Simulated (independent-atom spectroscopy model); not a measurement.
## La₂S₃: X-ray fluorescence

Material: La₂S₃, density 4.928 g/cm³ (from a DFT-relaxed cell). Calculated with the Sherman equation for a thick sample under monochromatic light: primary fluorescence only, ideal detector. Only a fixed set of main lines is modelled (Kα, Kβ; from Sc Lℓ, Lη, Lα, Lβ1-4,6,15, Lγ1-3; from Gd Mα and Mβ, which are rough), and Siegbahn partners within 80 eV are merged at their weighted mean. Lines under 1 keV or 0.3 % are left out.

Conditions: 40 keV photons, incidence 30°, take-off 60° from the surface.

```
energy (keV)  assignment  relative intensity  depth (μm)
       4.649    La Lα1,2                 1.3         4.7
       5.042      La Lβ1                0.83         5.7
       5.384   La Lβ2,15                0.30         6.6
      33.034      La Kα2                54.1          44
      33.442      La Kα1               100.0          44
      37.720      La Kβ3                10.6          46
      37.801      La Kβ1                20.5          46
      38.728      La Kβ2                 6.7          46
```

The depth is the 1/e sampling depth of each line in this geometry.

No peak is listed for S: its lines are not excited, lie outside the range or fall under the cut.
